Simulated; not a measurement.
A trial cell of ZrRu was relaxed with PBEsol (plane waves to 420 eV, PAW, scalar-relativistic).

Before: P4/nmm, origin choice 1 (No. 129), tP4; a = b = 5.741 Å, c = 2.443 Å, α = β = γ = 90.00°.

After relaxation:

Simulated powder pattern, Cu Kα, λ = 1.54184 Å (kinematic, ideal powder, no thermal factors, no anomalous dispersion; the 24 strongest lines at most, above 1 %, up to 2θ = 90°):

```csv
2θ (°),I/Imax (%)
39.43,100
56.99,16
71.50,33
84.86,11
```

**Question.** Identify the relaxed structure from its pattern: crystal system, space group and cell.

**Answer.** Cubic, Pm-3m (No. 221), cP2, CsCl type; a = b = c = 3.232 Å, α = β = γ = 90.00°. Sites: Ru 1b (0.500, 0.500, 0.500); Zr 1a (0.000, 0.000, 0.000).

**Question.** Index the strongest lines.

**Answer.** 27.60° (100), 39.43° (110), 56.99° (200), 71.50° (211), 84.86° (220).

No spin polarisation in the result.

The run could not lose the symmetry of its start.
